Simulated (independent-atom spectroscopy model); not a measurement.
Line intensities are computed for a thin foil, without absorption or detector efficiency. Only a fixed set of main lines is modelled (Kα, Kβ; from Sc Lℓ, Lη, Lα, Lβ1-4,6,15, Lγ1-3; from Gd Mα and Mβ, which are rough), and Siegbahn partners within 80 eV are merged at their weighted mean. Lines under 0.5 % are left out. Conditions: 200 keV beam, spectrum up to 20 keV.

Q: Every element of the compound shows at least one peak. Which elements are present, and in what ratio?

```
energy (keV)  relative intensity
       0.525                49.0
       0.811                 5.9
       0.831                 1.4
       0.884                 2.6
       0.907                0.94
       0.929                95.1
       0.949                24.5
       1.012                46.9
       1.022                 4.8
       1.035                18.3
       1.107                 2.4
       1.582                 4.0
       1.649                 1.5
       1.806               100.0
       1.872                42.9
       1.902                0.59
       1.943                 5.9
       2.196                0.75
       2.307                88.9
       2.464                 5.5
       8.041                90.9
       8.631                43.9
       8.905                12.2
       9.572                 6.0
      14.142                58.5
      15.832                 9.3
      16.085                 1.2
```

In this model the signal per atom, relative to the largest, is 0.490 for the peak at 0.525, 0.951 for the peak at 0.929, 0.938 for the peak at 1.012, 1.00 for the peak at 1.806, 0.889 for the peak at 2.307.

A: Sr₂ZnCu₂S₂O₂. Assignments: 0.525 O Kα1,2, 0.811 Cu Lℓ, 0.831 Cu Lη, 0.884 Zn Lℓ, 0.907 Zn Lη, 0.929 Cu Lα1,2, 0.949 Cu Lβ1, 1.012 Zn Lα1,2, 1.022 Cu Lβ3,4, 1.035 Zn Lβ1, 1.107 Zn Lβ3,4, 1.582 Sr Lℓ, 1.649 Sr Lη, 1.806 Sr Lα1,2, 1.872 Sr Lβ1, 1.902 Sr Lβ6, 1.943 Sr Lβ3,4, 2.196 Sr Lγ2,3, 2.307 S Kα1,2, 2.464 S Kβ1,3, 8.041 Cu Kα1,2, 8.631 Zn Kα1,2, 8.905 Cu Kβ1,3, 9.572 Zn Kβ1,3, 14.142 Sr Kα1,2, 15.832 Sr Kβ1,3, 16.085 Sr Kβ2. Intensity over signal per atom gives O 49.0/0.490 ≈ 100, Cu 95.1/0.951 ≈ 100, Zn 46.9/0.938 ≈ 50, Sr 100.0/1.00 ≈ 100, S 88.9/0.889 ≈ 100, in the ratio 2 : 2 : 1 : 2 : 2.
